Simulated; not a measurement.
A plane-wave DFT run (scalar-relativistic PAW potentials unless the input names others): input and command.

```yaml
crystal:
  lattice:
    - [5.5834476718, 5.5834476718, 0.0]
    - [-5.5834476718, 5.5834476718, 0.0]
    - [0.0, 0.0, 11.1668953437]
  atoms:
    - { symbol: Cs, position: [0.5, 0.5, 0.5] }
    - { symbol: Cs, position: [0.0, 0.0, 0.0] }
    - { symbol: K, position: [0.5, 0.0, 0.25] }
    - { symbol: Rb, position: [0.0, 0.5, 0.75] }
    - { symbol: K, position: [0.5, 0.0, 0.75] }
    - { symbol: K, position: [0.0, 0.5, 0.25] }
    - { symbol: K, position: [0.0, 0.0, 0.5] }
    - { symbol: K, position: [0.5, 0.5, 0.0] }
basis:
  ecutwfc: 420
  precision: f64
kpoints:
  mp_grid: { grid: [6, 6, 4] }
hamiltonian:
  xc: pbe
scf:
  occupations: { method: gaussian, width: 0.1 }
  eigensolver: { kind: davidson }
output:
  forces: true
  eigenvalues: true
  stress: true
relax:
  adjacent_minimum: "off"
  f_tol: 0.015
  max_steps: 60
  cell: { stress_tol: 0.15 }
```

```bash
dft run input.yaml --threads 1 --pin off --max-ram 2560MiB --backend cpu --events-out ev --progress --plain --runs-dir out
```

Abridged log:
```
Pseudopotentials: kind: paw
Pseudopotential: Cs, paw, valence charge 9, recommended cutoff 420 eV (normal)
Pseudopotential: K, paw, valence charge 9, recommended cutoff 420 eV (normal)
Pseudopotential: Rb, paw, valence charge 9, recommended cutoff 420 eV (normal)
Functional definition: PBE
Crystal: 8 atoms, lattice volume = 696.253 Å³
Basis set: ecut = 420 eV, 13637 PW (Γ), exchange–correlation on 108×108×150 points (8 copies of the dense FFT grid, shifted against one another)
Bands: 44, of which v1, the nominal top of the filled ones, is band 36 counted from 1 (35 counted from 0)
Symmetry: 8 space group operations
Space group: P-4m2 (ITA 115), of the structure as read, at distance tolerance 8.9e-5 Å
k-points: 30 of 144 (time reversal used)
Initial density: superposition of atomic densities (neutral atoms: chi_scale 0, normalization atom), corrected by the library's trained network
Initial wavefunctions: pseudopotential atomic-orbital guess
Functional: x = pbe(κ = 0.804, μ = 0.21951497), c = pbe(β = 0.06672455)
SCF iter   1: F=—  HF=-22297.747690 eV  |F-HF|=—  |Δ(HF+E_count)|=         —  Δρ=7.02e-4  dr2=2.29e-2  ethr=1.77e-3  ⟨swp⟩=19.6  Hψ=7032  notcnv=34
SCF iter   2: F=—  HF=-22297.751634 eV  |F-HF|=—  |Δ(HF+E_count)|=   3.94e-3  Δρ=5.40e-4  dr2=1.57e-2  ethr=3.19e-5  ⟨swp⟩=7.0  Hψ=4247  notcnv=0  defer=36
SCF iter   3: F=—  HF=-22297.748795 eV  |F-HF|=—  |Δ(HF+E_count)|=   2.84e-3  Δρ=2.83e-4  dr2=4.90e-3  ethr=2.18e-5  ⟨swp⟩=4.2  Hψ=2679  notcnv=0  defer=22
SCF iter   4: F=—  HF=-22297.747033 eV  |F-HF|=—  |Δ(HF+E_count)|=   1.76e-3  Δρ=8.50e-5  dr2=1.66e-4  ethr=2.12e-7  ⟨swp⟩=5.0  Hψ=5996  notcnv=0  defer=5
SCF iter   5: F=—  HF=-22297.747094 eV  |F-HF|=—  |Δ(HF+E_count)|=   6.09e-5  Δρ=2.52e-5  dr2=3.11e-5  ethr=2.12e-7  ⟨swp⟩=3.3  Hψ=2604  notcnv=0  defer=1
SCF iter   6: F=—  HF=-22297.747025 eV  |F-HF|=—  |Δ(HF+E_count)|=   6.89e-5  Δρ=7.17e-6  dr2=1.02e-6  ethr=4.32e-8  ⟨swp⟩=4.9  Hψ=2967  notcnv=0  defer=1
SCF iter   7: F=—  HF=-22297.747025 eV  |F-HF|=—  |Δ(HF+E_count)|=   5.86e-7  Δρ=3.22e-6  dr2=2.38e-7  ethr=1.42e-9  ⟨swp⟩=5.4  Hψ=4304  notcnv=0
SCF iter   8: F=-22297.747025 eV  HF=-22297.747025 eV  |F-HF|=3.71e-8  |Δ(HF+E_count)|=   5.68e-8  Δρ=2.19e-6  dr2=5.68e-8  ethr=3.30e-10  ⟨swp⟩=4.0  Hψ=2943  notcnv=0
SCF 1 converged in 8 iterations: F = -22297.747025 eV  dr2 = 5.68e-8
  Residual-converged pass: ⟨swp⟩=4.6  Hψ=3291  notcnv=0  max |occ|·‖R‖ = 6.6e-6 eV (tolerance 6.7e-6 eV) dr2=5.69e-8  dr2_onsite=1.86e-9  max |Δocc| = 3.5e-8
relax step   1: F+E_penalty+E_count = -22297.74702540 eV  Δ(F+E_penalty+E_count) = +0.000e0 eV  max|allowed force component| = 2.666e-2 eV/Å  Δτ_max = 0.0000 Å  P = -0.054 GPa  Ω = 696.253 Å³  (8 SCF iters, dr2 threshold 1.00e-7 eV, accepted)
   ...
the search or the solves at the SCF's close seem to have found levels that the self-consistency loop had missed (the run counts 1). By its estimate they hold under 1e-12 electrons; where the run keeps them, the occupations were computed again with them
SCF 3 converged in 7 iterations: F = -22297.752801 eV  dr2 = 1.82e-8
  Residual-converged pass: ⟨swp⟩=4.9  Hψ=3742  notcnv=0  max |occ|·‖R‖ = 3.9e-6 eV (tolerance 3.9e-6 eV) dr2=1.75e-8  dr2_onsite=2.28e-10  max |Δocc| = 4.2e-9
relax step   3: F+E_penalty+E_count = -22297.75280140 eV  Δ(F+E_penalty+E_count) = -4.598e-3 eV  max|allowed force component| = 2.962e-3 eV/Å  Δτ_max = 0.0599 Å  P = +0.004 GPa  Ω = 682.148 Å³  energy of the carried Pulay correction = +1.807e-5 eV  (7 SCF iters, dr2 threshold 3.47e-8 eV, accepted)
Initial wavefunctions: pseudopotential atomic-orbital guess (no wavefunctions were taken with the density)
SCF iter   1: F=—  HF=-22297.752827 eV  |F-HF|=—  |Δ(HF+E_count)|=         —  Δρ=3.01e-6  dr2=2.83e-8  ethr=1.22e-6  ⟨swp⟩=19.8  Hψ=14289  notcnv=101
SCF iter   2: F=—  HF=-22297.752783 eV  |F-HF|=—  |Δ(HF+E_count)|=   4.43e-5  Δρ=1.67e-6  dr2=1.26e-8  ethr=3.93e-11  ⟨swp⟩=9.8  Hψ=7566  notcnv=0  defer=1
SCF iter   3: F=—  HF=-22297.752783 eV  |F-HF|=—  |Δ(HF+E_count)|=   2.68e-9  Δρ=3.67e-7  dr2=3.75e-9  ethr=1.75e-11  ⟨swp⟩=3.0  Hψ=2560  notcnv=0  defer=1
SCF iter   4: F=—  HF=-22297.752783 eV  |F-HF|=—  |Δ(HF+E_count)|=  2.95e-10  Δρ=2.99e-7  dr2=1.02e-9  ethr=5.20e-12  ⟨swp⟩=4.0  Hψ=2688  notcnv=0  defer=1
SCF iter   5: F=-22297.752783 eV  HF=-22297.752783 eV  |F-HF|=2.55e-11  |Δ(HF+E_count)|=  2.36e-10  Δρ=5.12e-8  dr2=5.37e-11  ethr=1.00e-12  ⟨swp⟩=2.0  Hψ=5397  notcnv=0
the search or the solves at the SCF's close may have found levels that the self-consistency loop had missed (the run counts none). By its estimate they hold under 1e-12 electrons; where the run keeps them, the occupations were computed again with them
SCF 4 converged in 5 iterations: F = -22297.752783 eV  dr2 = 5.37e-11
  Residual-converged pass: ⟨swp⟩=4.0  Hψ=3447  notcnv=0  max |occ|·‖R‖ = 5.6e-7 eV (tolerance 5.7e-7 eV) dr2=5.70e-11  dr2_onsite=8.57e-13  max |Δocc| = 2.7e-12
SCF converged after 5 iterations
Free energy (F): -22297.752783 eV
Harris-Foulkes:  -22297.752783 eV  (|F-HF|=2.55e-11)
Internal energy: -22297.709974 eV  (E = F + TS)
E sigma→0 (E₀):  -22297.731378 eV
Entropy (-TS):   -0.042809 eV (-5.351 meV/atom)
Fermi energy:    1.961574 eV
--- Forces (eV/Å), atoms counted from 1 ---
  atom   1  Cs     0.00000000     0.00000000     0.00295547
  atom   2  Cs     0.00000000     0.00000000    -0.00295547
  atom   3  K      0.00000000     0.00000000     0.00000000
  atom   4  Rb     0.00000000     0.00000000     0.00000000
  atom   5  K      0.00000000     0.00000000     0.00000000
  atom   6  K      0.00000000     0.00000000     0.00000000
  atom   7  K      0.00000000     0.00000000     0.00139048
  atom   8  K      0.00000000     0.00000000    -0.00139048
--- Stress (GPa, compression-positive) ---
        0.009507       0.000000       0.000000
        0.000000       0.009507       0.000000
        0.000000       0.000000      -0.006804
  P = ⅓ Tr σ = 0.0041 GPa (0.041 kbar)
--- Relaxed structure (3 steps of the walk, 3 accepted, 1 SCFs on fresh bases) ---
  F+E_penalty+E_count = -22297.75278276 eV   max|allowed force component| = 2.955e-3 eV/Å   (the final SCF, on the basis selected at the relaxed cell)
  cell:  # Å, volume = 682.1476 Å³
    - [5.55852101, 5.55852101, 0.0]
    - [-5.55852101, 5.55852101, 0.0]
    - [0.0, 0.0, 11.03900310]
  atoms:
    - { symbol: Cs, position: [0.50000000, 0.50000000, 0.49396256] }
    - { symbol: Cs, position: [0.0, 0.0, 0.00603743] }
    - { symbol: K, position: [0.50000000, 0.0, 0.25] }
    - { symbol: Rb, position: [0.0, 0.50000000, 0.75] }
    - { symbol: K, position: [0.50000000, 0.0, 0.75] }
    - { symbol: K, position: [0.0, 0.50000000, 0.25] }
    - { symbol: K, position: [0.0, 0.0, 0.49431591] }
    - { symbol: K, position: [0.50000000, 0.50000000, 0.00568408] }
```

Apart from outputs and empty bands, the input differs from a reference run on usual settings in scf.eigensolver.kind: not typed → "davidson"; basis.precision: not typed → "f64". The reference, at the same start, ended its own course with a relaxed volume of 85.27 Å³/atom, pressure 0.00 GPa, largest force 0.003 eV/Å, no gap on the mesh. This run converged in 25 SCF iterations over all its steps (reference: 24) with an energy at zero smearing within 0.01 meV/atom of the reference's, a relaxed volume of 85.27 Å³/atom, pressure 0.00 GPa, largest force 0.003 eV/Å, no gap on the mesh.

Time: 3 min on 1 thread of AMD EPYC 9R45 96-Core Processor (Zen 5) (shared host), peak memory 0.98 GiB.